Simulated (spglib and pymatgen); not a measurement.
Space group I4/mmm (No. 139); a = b = 3.8340 Å, c = 8.5849 Å, α = β = γ = 90.00°

| atom | site | symmetry | x | y | z |
|---|---|---|---|---|---|
| Al | 2b | 4/mmm | 0.0000 | 0.0000 | 0.5000 |
| Al | 4d | -4m2 | 0.0000 | 0.5000 | 0.2500 |
| Nb | 2a | 4/mmm | 0.0000 | 0.0000 | 0.0000 |

List all atoms of the conventional cell.

8 atoms, in fractional coordinates:

```tsv
atom	x	y	z
Al	0.0000	0.0000	0.5000
Al	0.5000	0.5000	0.0000
Al	0.0000	0.5000	0.2500
Al	0.0000	0.5000	0.7500
Al	0.5000	0.0000	0.2500
Al	0.5000	0.0000	0.7500
Nb	0.0000	0.0000	0.0000
Nb	0.5000	0.5000	0.5000
```

The structure is the DFT-relaxed one (GGA, GGA+U or r2SCAN) of Materials Project entry mp-1842. By spglib and pymatgen, symprec 0.01 Å.
